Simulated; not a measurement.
Monolayer SnH (capped honeycomb (chair)-type, P-3m1 in the vacuum cell, 4 atoms) under equal strain ε along x and y, atoms relaxed, plane-wave PAW PBE. Strained cells keep their 4 atoms and symmetry, so the chair's own buckling can relax but the sheet can't ripple over longer distances; words on stability below refer to the unstrained layer.

```
ε (%)  tension xx (N/m)
-----  ----------------
-4                    ?
-2                -0.80
0                  0.00
2                  0.67
4                  1.17
```

Task: Fit the shown tensions and predict the withheld one.

Result: A parabola gives σ = 0.01 + 36.7ε + (-187)ε² N/m, whose slope estimates C11 + C12. At ε = -0.04 that is -1.76 N/m. The run itself gave -1.73 N/m.

The layer was typed in or built on a layer type; whether it exists free-standing was not checked. The PBE relaxation kept the symmetry of its start; whether a distortion lowers the energy is not shown. Spin–orbit coupling is left out wherever it is not named.

Potentials: the later of the program's two PAW sets.
